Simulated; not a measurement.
Values for one crystal, relaxed and computed with an electronic-structure code at the PBE level (PAW); other levels are named.

- Volume per atom: 11.35 Å³
- Electronic character: metallic (no gap)
- Pressure derivative B′: 4.2
- Formation energy from the elements (no fitted shifts): -2.22 eV/atom
- Density of states at the Fermi level: 0.17 states/eV per atom (mean over ±0.08 eV)
- Bulk modulus (Birch–Murnaghan fit): 196 GPa

Task: Pick the material that matches.
(A) MgTi3N3O, P4/mmm (Pearson symbol tP8)
(B) MoN, rock salt
(C) Y2N, anti-CdI2 type
(D) Sc4N3O, Pm-3m (Sc on 3c, Sc on 1a, O on 1b, N on 3d)

Result: D, Sc4N3O, Pm-3m (Sc on 3c, Sc on 1a, O on 1b, N on 3d)

The start of the workflow was typed in or built on a structure type; neither database checked (COD, Materials Project) lists it. Whether it is the stable phase at ambient conditions was not checked. The PBE relaxation kept the symmetry of its start; whether a distortion lowers the energy is not shown. The run is not spin-polarised. With an odd number of electrons in the cell and no spin polarisation, the count alone makes it a metal. The references are the lowest solids computed at this level, not always the standard phases (solids in place of the gases).

Potentials: the earlier of the program's two PAW sets.
